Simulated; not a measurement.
CaF2:
```cif
data_CaF2
_chemical_formula_sum 'Ca1 F2'
_space_group_name_H-M_alt 'P 1'
_space_group_IT_number 1
_cell_length_a 3.83274
_cell_length_b 3.83274
_cell_length_c 3.83274
_cell_angle_alpha 60.000
_cell_angle_beta 60.000
_cell_angle_gamma 60.000
loop_
_space_group_symop_operation_xyz
  'x, y, z'
loop_
_atom_site_label
_atom_site_type_symbol
_atom_site_fract_x
_atom_site_fract_y
_atom_site_fract_z
_atom_site_occupancy
Ca1 Ca 0.00000 0.00000 0.00000 1
F1 F 0.75000 0.75000 0.75000 1
F2 F 0.25000 0.25000 0.25000 1
```

Relaxed with PBEsol.

Problem. Which orbitals make up the states near the band edges at the PBEsol level (PAW)?

Solution. Top 1 eV of the valence band: F 2p 98 %. Bottom 1 eV of the conduction band: Ca 4s 41 %, F 2s 9 %, outside the projected shells 46 %. Projections are on Löwdin-orthogonalised atomic valence shells; empty p or d shells of many metals are not among them.

Problem. Tabulate the density of states.

Solution. States/eV per cell of 3 atoms, in 0.25 eV bins, energy from the valence-band maximum.

```tsv
E (eV)	total	F 2p	Ca 4s	F 2s
-2.96	0.00	0.00	0.00	0.00
-2.71	0.51	0.46	0.04	0.00
-2.46	1.37	1.25	0.08	0.00
-2.21	3.54	3.34	0.08	0.01
-1.96	7.26	6.93	0.07	0.01
-1.71	5.93	5.66	0.09	0.01
-1.46	4.50	4.30	0.06	0.01
-1.21	2.64	2.53	0.04	0.01
-0.96	4.17	4.04	0.02	0.01
-0.71	4.82	4.70	0.01	0.01
-0.46	7.50	7.36	0.01	0.00
-0.21	5.50	5.43	0.00	0.00
0.04	0.26	0.26	0.00	0.00
0.29	0.00	0.00	0.00	0.00
0.54	0.00	0.00	0.00	0.00
0.79	0.00	0.00	0.00	0.00
1.04	0.00	0.00	0.00	0.00
1.29	0.00	0.00	0.00	0.00
1.54	0.00	0.00	0.00	0.00
1.79	0.00	0.00	0.00	0.00
2.04	0.00	0.00	0.00	0.00
2.29	0.00	0.00	0.00	0.00
2.54	0.00	0.00	0.00	0.00
2.79	0.00	0.00	0.00	0.00
3.04	0.00	0.00	0.00	0.00
3.29	0.00	0.00	0.00	0.00
3.54	0.00	0.00	0.00	0.00
3.79	0.00	0.00	0.00	0.00
4.04	0.00	0.00	0.00	0.00
4.29	0.00	0.00	0.00	0.00
4.54	0.00	0.00	0.00	0.00
4.79	0.00	0.00	0.00	0.00
5.04	0.00	0.00	0.00	0.00
5.29	0.00	0.00	0.00	0.00
5.54	0.00	0.00	0.00	0.00
5.79	0.00	0.00	0.00	0.00
6.04	0.00	0.00	0.00	0.00
6.29	0.00	0.00	0.00	0.00
6.54	0.00	0.00	0.00	0.00
6.79	0.00	0.00	0.00	0.00
7.04	0.00	0.00	0.00	0.00
7.29	0.01	0.00	0.01	0.00
7.54	0.06	0.00	0.05	0.01
7.79	0.10	0.00	0.07	0.02
8.04	0.22	0.01	0.11	0.02
8.29	1.45	0.05	0.23	0.03
8.54	3.04	0.10	0.43	0.06
8.79	2.19	0.07	0.45	0.06
9.04	0.70	0.02	0.11	0.01
9.29	2.18	0.01	0.09	0.01
9.54	3.96	0.03	0.17	0.02
9.79	5.12	0.04	0.38	0.04
10.04	5.01	0.05	0.49	0.05
10.29	2.27	0.03	0.08	0.01
10.54	3.34	0.06	0.15	0.01
10.79	1.65	0.04	0.06	0.01
11.04	6.82	0.17	0.00	0.00
11.29	4.03	0.13	0.09	0.01
11.54	0.95	0.03	0.14	0.01
11.79	0.73	0.02	0.15	0.01
```

Space group Fm-3m (fluorite). The cell was relaxed with PBEsol under the symmetry of its start.

Potentials: the earlier of the program's two PAW sets. The files were generated under PBE; for other functionals the program regenerates the frozen cores, and for LDA and PBEsol the local potential too.
